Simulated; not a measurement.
OsO$_{2}$:
```cif
data_O4Os2
_chemical_formula_sum 'Os2 O4'
_space_group_name_H-M_alt 'P42/mnm'
_space_group_IT_number 136
_space_group_name_Hall '-P 4n 2n'
_cell_length_a 4.50828
_cell_length_b 4.50828
_cell_length_c 3.20616
_cell_angle_alpha 90.000
_cell_angle_beta 90.000
_cell_angle_gamma 90.000
loop_
_atom_site_label
_atom_site_type_symbol
_atom_site_symmetry_multiplicity
_atom_site_Wyckoff_symbol
_atom_site_fract_x
_atom_site_fract_y
_atom_site_fract_z
_atom_site_occupancy
Os1 Os 2 a 0.00000 0.00000 0.00000 1
O1 O 4 f 0.30814 0.30814 0.00000 1
```

Relaxed at zero pressure with PBE in a plane-wave PAW code.

**Question.** The volume is raised by 6 % and shape and atoms relax at that volume. What pressure results, and how do the axes share the change?

**Answer.** -14.0 GPa; a 2.5 %, b 2.5 %, c 1.0 %; the energy rises by 30 meV/atom.

**Question.** Give the new structure.

**Answer.** 
Space group P4₂/mnm (No. 136); a = b = 4.6191 Å, c = 3.2374 Å, α = β = γ = 90.00°

| atom | site | symmetry | x | y | z |
|---|---|---|---|---|---|
| Os | 2a | m.mm | 0.0000 | 0.0000 | 0.0000 |
| O | 4f | m.2m | 0.3076 | 0.3076 | 0.0000 |

The phase is kept; no other phase was compared at this pressure.

Space group P4_2/mnm (rutile). The workflow started from an entry of the Crystallography Open Database (COD). Whether it is the stable phase at ambient conditions was not checked. Symmetry was held in the PBE relaxation; whether a distortion lowers the energy is not shown. The run is not spin-polarised. Scalar-relativistic: spin–orbit coupling is off unless named, which matters more the heavier the elements.

Potentials: the later of the program's two PAW sets.
